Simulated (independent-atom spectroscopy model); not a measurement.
Model calculation of the refractive index n = 1 − δ + i β from Henke atomic scattering factors, independent atoms; the tables cover 30 eV to 30 keV.

The intended calculation: La₂HfO₅, density 6.262 g/cm³, photon energy 6403.8 eV.

Problem. This was typed. What does the program do?

```yaml
formula: La2HfO5
density: 6.262   # g/cm3
photon_energy: 100000   # eV
```

Solution. It refuses the input: photon energy outside the tables. The typed 100000 eV is above 30 keV. The sound input gives δ = 2.466e-05 and β = 4.211e-06.
